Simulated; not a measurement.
YP (rock salt, space group No. 225) at seven volumes, PBE (plane waves, PAW), scaled uniformly. One row is withheld.

```tsv
V (Å³/atom)	P (GPa)
20.738	9.66
21.422	?
22.105	2.76
22.789	0.00
23.473	-2.39
24.156	-4.44
24.840	-6.22
```

### Question
Fit the shown pressures and predict the withheld one.

### Answer
P = (3/2)B₀(x^(7/2) − x^(5/2))[1 + (3/4)(B′ − 4)(x − 1)] with x = (V₀/V)^(2/3). Least squares on the six rows gives V₀ = 22.789 Å³/atom, B₀ = 85.3 GPa, B′ = 3.88. At V = 21.422, x = 1.0421 and P = 5.95 GPa. The run itself gave 5.96 GPa.

Space group Fm-3m (rock salt). The workflow started from a Materials Project entry (that database holds measured and hypothetical structures alike); the Crystallography Open Database files this formula in space group No. 225, but the cells were not matched. Its standing as an ambient phase is unchecked. The PBE relaxation kept the symmetry of its start; of distortions, only those at the zone centre were tested. No spin polarisation was allowed.

Potentials: the later of the program's two PAW sets.
